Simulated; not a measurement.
Calculated Bi-209 nuclear quadrupole resonance for Bi2Se3

Cell: a structure deposited in the COD, ions relaxed with PBE at fixed cell.

```
Bi Se
1.0
     1.96496    1.13447    9.14266
    -1.96496    1.13447    9.14266
     0.00000   -2.26894    9.14266
Bi Se
2 3
Direct
  0.59732 0.59732 0.59732
  0.40268 0.40268 0.40268
  0.79544 0.79544 0.79544
  0.20456 0.20456 0.20456
  0.00000 0.00000 0.00000
```

Atom numbers follow the list; atoms alike are taken as one site, whose name carries the number of the first.

Level of theory: DFT, r2SCAN, plane waves and PAW, scalar-relativistic, 500 eV cutoff, Γ-centred 14×14×14 k-points, Fermi–Dirac smearing 0.05 eV.

Bi-209: I = 9/2, Q = -516.0 mb (year-2017 value). Static lattice, zero field.

(1) Predict the zero-field Bi-209 lines of each site.

Answers

(1) For I = 9/2 and η = 0 the lines are |C_Q|/24 times 1, 2, 3 and 4; η shifts the lowest up most.

```tsv
site	atoms	V_zz (10²¹ V/m²)	C_Q (MHz)	η	line frequencies (MHz)
Bi	1, 2	3.01	-37.6	0.00	1.57, 3.13, 4.70, 6.27
```

An axis of threefold or higher order runs through Bi, so V_zz lies along it and η is zero.

At this cell the r2SCAN pressure is 11 GPa, so with r2SCAN the cell would grow if it were relaxed. The entry's cell may itself be off. The largest force is 0.4 eV/Å, so the atoms aren't at the calculated equilibrium and relaxing them would move these values. Spin–orbit coupling is left out, which by the program's warning shifts gradients at and beside heavy atoms such as Bi by some per cent, and by up to a factor of two. Newer work puts Q(²⁰⁹Bi) near −420 mb, which would lower these couplings by about a fifth. With a gap of 0.25 eV under a smearing of 0.05 eV the band edges are partly filled, so small gradients can hang on the smearing and the k-mesh.

Cost: the run behind this (5 atoms in its input) needed 2.3 min on one thread of Intel Xeon 6975P-C (Granite Rapids), with a peak memory of 1.6 GiB. Command: `dft run input.yaml --threads 1 --pin off --max-ram 3072MiB --backend cpu --events-out ev --progress --plain --runs-dir out`. The host was shared, so the time is rough. The program was a development build.
